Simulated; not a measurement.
In the unnamed program at the r²SCAN level (PAW), ZrRh in the CsCl type structure (Pm-3m) relaxes to a = 3.279 Å. Its formation energy from the elements is -0.80 eV/atom, with no fitted shifts.

Electronic character: metallic (no gap). Gap from r²SCAN with spin–orbit coupling: none (metallic).

An equation-of-state fit gives a bulk modulus of 175 GPa. The relaxed-ion elastic constants in GPa are C11 = 189, C12 = 168, C44 = 41.4. The elastic constants imply a Debye temperature near 211 K. The highest mode at Γ lies at 158 cm⁻¹. Bader charges are Rh -1.57, Zr +1.57 e.

The workflow started from an entry of the Crystallography Open Database (COD), which files this formula under 2 space groups. Its standing as an ambient phase is unchecked. The r²SCAN relaxation kept the symmetry of its start; of distortions, only those at the zone centre were tested. The run is not spin-polarised. As this level gives no gap, shear constants depend on the k-mesh and smearing (Fermi–Dirac, 0.1 eV here). As this level gives no gap, phonon frequencies hold no LO–TO term and depend on the k-mesh and smearing (Fermi–Dirac, 0.1 eV here). On the denser mesh and wider smearing of the elastic run this cell carries a stress of 0.3 GPa. The references are the lowest solids computed at this level, not always the standard phases. Scalar-relativistic: spin–orbit coupling is off unless named, which matters more the heavier the elements.

Potentials: the later of the program's two PAW sets.
